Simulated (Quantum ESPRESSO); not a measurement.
# Planted mistakes on one cell of SiPO3F3

These are calculations, not measurements. They come from pw.x of Quantum ESPRESSO 7.5, a plane-wave density functional program, with PseudoDojo standard norm-conserving files (v0.5 for PBE, v0.4.1 for LDA and PBEsol). The cells are made up: elements, strain and atom displacements were drawn at random, and nothing was relaxed. There is no spin polarisation, spin-orbit coupling or dispersion term.

The cell has 9 sites of a quartz lattice. Sites 1 to 3 hold Si empty P; sites 4 to 9 hold O F F F O O. Cell vectors in Å: (5.137, 0.032, 0.055); (-2.541, 4.418, 0.017); (0.060, 0.056, 5.773). Settings: PBE, cutoff 1143 eV, 5 x 5 x 4 k mesh shifted by half a step, Fermi-Dirac smearing of 0.025 eV.

The intended run has a self-consistency threshold of 1e-07 eV, a smearing term of 0.000 eV, a pressure of -14.63 GPa and 15 iterations. Each further run changes one thing: all lengths scaled by 1.0072; atoms of sites 6 and 8 exchanged; cutoff 647 eV; files of LDA; k mesh 2 x 2 x 2; one electron added; smearing 0.84 eV; threshold 0.1 eV. A coarse mesh keeps the shift, and a charged cell sits in a uniform background.

| run | change of free energy (eV) | smearing term -TS (eV) | change of P (GPa) | largest change of a force component (eV/Å) | iterations |
| --- | --- | --- | --- | --- | --- |
| A | 0.091 | 0.000 | -0.20 | 5.110 | 14 |
| B | 7.409 | 0.000 | -41.50 | 0.148 | 15 |
| C | -0.007 | 0.000 | 0.02 | 0.025 | 15 |
| D | -1.141 | -2.717 | 4.94 | 1.666 | 12 |
| E | 0.270 | 0.000 | -0.99 | 0.322 | 15 |
| F | 3.359 | -0.007 | 19.88 | 3.444 | 14 |
| G | 0.005 | 0.000 | -1.07 | 0.110 | 8 |
| H | 7.669 | 0.000 | -5.08 | 0.574 | 15 |

A rerun of the intended cell at 1437 eV and k mesh 7 x 7 x 6 moved values by no more than 0.003 eV in the cell's energy, 0.02 GPa in stress and 0.003 eV/Å in force.

Question: which change belongs to which run?

## Worked reading

Run G has the fewest iterations, as a run stopped early does. Run D has the largest smearing term, as wide smearing gives. Run B has a higher energy and the largest fall in pressure, as too small a basis gives. Run E changes the volume by a factor of 1.0218; minus its pressure change over the logarithm of that factor, 46 GPa, is a rough bulk modulus with clamped atoms. Energies from files of another functional, or of a charged cell, have another zero and say nothing on stability; the pressure of a charged cell rests on the program's zero of potential too.

## Key

| run | change |
| --- | --- |
| A | atoms of sites 6 and 8 exchanged |
| B | cutoff 647 eV |
| C | k mesh 2 x 2 x 2 |
| D | smearing 0.84 eV |
| E | all lengths scaled by 1.0072 |
| F | one electron added |
| G | threshold 0.1 eV |
| H | files of LDA |